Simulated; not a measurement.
BaO2:
```xyz
3
Lattice="-1.9018 1.9018 3.4306 1.9018 -1.9018 3.4306 1.9018 1.9018 -3.4306" Properties=species:S:1:pos:R:3 pbc="T T T"
Ba     0.0000     0.0000     0.0000
O      0.0000     0.0000     2.7012
O      0.0000     0.0000     4.1601
```

Relaxed with HSE06. Special points in fractions of this cell's reciprocal vectors: Γ (0.000, 0.000, 0.000); X (0.000, 0.000, 0.500); P (0.250, 0.250, 0.250); N (0.000, 0.500, 0.000); M (0.500, 0.500, -0.500); S (0.327, 0.673, -0.327); S0 (-0.327, 0.327, 0.327); R (-0.154, 0.154, 0.500); G (0.500, 0.500, -0.154).

**Question.** List the band energies nearest the valence-band maximum at these points for plane-wave PAW HSE06.

**Answer.** In eV from the valence-band maximum; about four levels below and three above (degenerate sets whole), none deeper than 8.9 eV; points with the same levels are listed once.

| k | below | above |
|---|---|---|
| Γ | -3.92 -3.92 -1.13 -1.13 | 4.89 6.34 8.09 |
| X | -3.51 -3.48 -2.24 -0.28 | 7.66 7.95 8.34 |
| P | -3.56 -3.56 -1.21 -1.21 | 5.97 8.09 8.09 |
| N | -5.06 -4.90 -0.47 -0.37 | 5.21 6.83 7.83 |
| M | -3.88 -3.88 0.00 0.00 | 3.72 6.87 7.61 |
| S | -4.84 -4.76 -0.28 -0.20 | 6.14 6.68 7.75 |
| R | -4.39 -3.62 -1.54 -0.22 | 7.23 7.82 8.35 |

Space group I4/mmm (MoSi2 or CaC2 type). The first step of the workflow began from a Materials Project structure, measured or hypothetical; the Crystallography Open Database files this formula in space group No. 139, but the cells were not matched. Its standing as an ambient phase is unchecked. The cell was relaxed with HSE06 under the symmetry of its start; whether a distortion lowers the energy is not shown. The hybrid was solved on a coarse mesh, the path and, where they were found, the r²SCAN edge points; its band edges are the extreme levels among these. Spin–orbit coupling is left out wherever it is not named.

Potentials: the later of the program's two PAW sets.
